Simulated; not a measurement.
# Structure search for Te3Ru

These are results of DFT PBE, scalar-relativistic, plane waves, PAW, not measurements. Settings: cutoff 420 eV, Γ-centred meshes spaced at most about 0.3 Å⁻¹, and about 0.25 Å⁻¹ or finer for metals (2π included), Gaussian smearing. Cells run with spin keep no moment; the others have no spin polarisation.

Energies over the elements count from the elements' standard structures at the same level, with no fitted energy shifts.

These are static total energies at zero pressure. Only the structures computed here compete, so a lower one can exist. The k mesh leaves some 4 meV/atom of noise in the energy of each metallic cell. No dispersion correction is applied, so the spacing and binding between layers, chains or molecules are poorly described (P4/mmm at 26.7 Å³/atom), and this can change margins and order among such cells. These runs have no spin–orbit coupling, which can matter for Te. The reference form of Te is held partly by dispersion forces, which this level lacks.

Invented guesses were relaxed alike, and ends that match in structure were merged. ΔE counts from the first row. Coordination counts Te atoms around Ru (those within 1.25 times the shortest such distance or 1.15 times the sum of covalent radii; a plus sign parts nearer from farther groups). The ends were matched against large subsets of the Crystallography Open Database and the Materials Project, so a missing match doesn't prove that a structure is unreported.

```csv
#,reached from,type and space group,atoms,Å³/atom,coordination,ΔE (meV/atom),gap on mesh (eV),in databases
1,Zr3O type (R-3c),R-3c (No. 167),8,25.3,Ru 6,0,0.00,no match
2,"Cu3Ni type (Cmmm), changed on relaxing",P4/mmm (No. 123),4,26.7,Ru 8,234,0.00,no match
3,Li3Bi type (Fm-3m),"BiF3 (D0_3), Fm-3m (No. 225)",4,22.9,Ru 8+6,800,0.00,no match
4,ZrCd3 type (P4/mmm),P4/mmm (No. 123),4,22.9,Ru 8+4,804,0.00,no match
```

The lowest: Space group R-3c (No. 167), trigonal, a = 6.627 Å, c = 15.953 Å. Te has 2 Ru at 2.64 Å; Ru is surrounded by 6 Te at 2.64 Å. Its energy over the elements is −0.12 eV/atom. Whether it is stable depends on the other phases of the system, which aren't compared here. An observed structure of this formula, if there is one, may be missing.

```xyz
8
Lattice="3.3137 1.9132 5.3177 -3.3137 1.9132 5.3177 0.0000 -3.8264 5.3177" Properties=species:S:1:pos:R:3 pbc="T T T"
Te   -1.2358   -1.9132    6.6472
Te    2.2748   -0.1136    6.6472
Te   -1.0390    2.0268    6.6472
Te    1.2358    1.9132    9.3061
Te   -2.2748    0.1136    9.3061
Te    1.0390   -2.0268    9.3061
Ru    0.0000    0.0000    7.9766
Ru    0.0000    0.0000    0.0000
```

The second: Space group P4/mmm (No. 123), tetragonal, a = 3.167 Å, c = 10.664 Å. Te on a site of symmetry 4mm has 4 Ru at 2.82 Å, 4 Te at 3.17 Å and 1 Te at 3.44 Å; Te on a site of symmetry 4/mmm is surrounded by 4 Te at 3.17 Å; Ru has 8 Te at 2.82 Å and 4 Ru at 3.17 Å. Counting Te atoms around Ru, the first has Ru 6 and the second has Ru 8. Cells relaxed within their symmetry can be saddle points.

```cif
data_structure
_symmetry_space_group_name_H-M 'P4/mmm'
_symmetry_Int_Tables_number 123
_cell_length_a 3.1666
_cell_length_b 3.1666
_cell_length_c 10.6636
_cell_angle_alpha 90.000
_cell_angle_beta 90.000
_cell_angle_gamma 90.000
_cell_volume 106.93
loop_
_atom_site_label
_atom_site_type_symbol
_atom_site_symmetry_multiplicity
_atom_site_Wyckoff_symbol
_atom_site_fract_x
_atom_site_fract_y
_atom_site_fract_z
_atom_site_occupancy
Te1 Te 2 h 0.50000 0.50000 0.83884 1
Te2 Te 1 b 0.00000 0.00000 0.50000 1
Ru1 Ru 1 a 0.00000 0.00000 0.00000 1
```

Some types were kept out of the candidates beforehand, so the set may lack a known form.
